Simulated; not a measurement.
**CaBr2 and its competing phases**

Computed with DFT PBE+D3(BJ), scalar-relativistic, plane waves, PAW. Settings: cutoff 420 eV, Γ-centred meshes spaced at most about 0.3 Å⁻¹ (2π included), Gaussian smearing. No spin polarisation.

Energies over the elements count from the elements' standard structures at the same level, with no fitted energy shifts. The references include crystalline Br.

Temperature and zero-point effects are left out.

The competitors are the elements and 1 reference phase of this chemical system (from databases or known types: CaBr2), relaxed at the same level; other known phases may be missing.

The candidate was reached from: sheets of the LaBr2 type stacked in turn.

```cif
data_structure
_symmetry_space_group_name_H-M 'P 1'
_symmetry_Int_Tables_number 1
_cell_length_a 4.0313
_cell_length_b 4.0313
_cell_length_c 14.7072
_cell_angle_alpha 90.000
_cell_angle_beta 90.000
_cell_angle_gamma 120.000
_cell_volume 206.99
loop_
_atom_site_label
_atom_site_type_symbol
_atom_site_fract_x
_atom_site_fract_y
_atom_site_fract_z
_atom_site_occupancy
Ca1 Ca 0.66667 0.33333 0.75000 1
Ca2 Ca 0.33333 0.66667 0.25000 1
Br1 Br 0.00000 0.00000 0.63021 1
Br2 Br 0.00000 0.00000 0.86979 1
Br3 Br 0.00000 0.00000 0.36979 1
Br4 Br 0.00000 0.00000 0.13021 1
```

**Question.** Where does it stand against these competitors?

**Answer.** Not the lowest form: another structure of the same formula lies lower. Its formation energy is -1.939 eV/atom. The lowest competing phase at this composition is this:

```tsv
phase	space group	source	share of atoms	ΔE_f (eV/atom)
CaBr2	Pnnm (No. 58)	Materials Project	1.0000	-2.070
```

The candidate lies 131 meV/atom above this phase (130 meV/atom from unrounded values). The candidate matches no cell in the subsets of the Crystallography Open Database and the Materials Project at hand. It is metastable at best. 
